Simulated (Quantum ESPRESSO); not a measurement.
```yaml
crystal:
  lattice:
    - [4.02121, 0.00000, 0.00000]
    - [0.00000, 4.02121, 0.00000]
    - [0.00000, 0.00000, 8.22139]
  atoms:
    - { symbol: Sr, position: [0.00000, 0.50000, 0.14301] }
    - { symbol: Sr, position: [0.50000, 0.00000, 0.85699] }
    - { symbol: Hf, position: [0.00000, 0.50000, 0.59238] }
    - { symbol: Hf, position: [0.50000, 0.00000, 0.40762] }
    - { symbol: N, position: [0.00000, 0.00000, 0.50000] }
    - { symbol: N, position: [0.50000, 0.50000, 0.50000] }
    - { symbol: N, position: [0.00000, 0.50000, 0.83428] }
    - { symbol: N, position: [0.50000, 0.00000, 0.16572] }
```
The geometry is a computed Materials Project entry, not a measured one. It is SrHfN2 in P4/nmm; whether this form has been observed was not checked. Stability against distortions was not tested. Forces on the atoms reach 0.25 eV/Å at this level. The run has no spin polarisation.

A lattice sum over point charges, one formal value an element (Sr +2, Hf +4, N -3), with no Sternheimer factor, costs far less than a self-consistent run. Taken along the main axis of each site's self-consistent tensor, it gives:

```json
[
 {"site": "Sr (atoms 1, 2)", "V along that axis, point charges (a.u.)": "0.009"},
 {"site": "Hf (atoms 3, 4)", "V along that axis, point charges (a.u.)": "-0.027"},
 {"site": "N1 (atoms 5, 6)", "V along that axis, point charges (a.u.)": "-0.097"},
 {"site": "N2 (atoms 7, 8)", "V along that axis, point charges (a.u.)": "0.121"}
]
```

Problem. How do the values of PBE PAW (JTH datasets; density from pw.x of a modified build of Quantum ESPRESSO, gradients reconstructed from it by a script) compare?

Solution. 
```
site  Vzz, PAW (a.u.)  PAW over point charges
----  ---------------  ----------------------
Sr              0.302                      33
Hf              0.595                     -22
N1              0.173                    -1.8
N2             -0.332                    -2.7
```
Along that axis the sign differs on Hf, N1, N2.  Cores are frozen. Against all-electron runs on small test molecules, this scheme's |Vzz| missed by under 1 % on N. Sr, Hf had no test against all-electron runs. Spin–orbit coupling is left out, a limit on Hf.
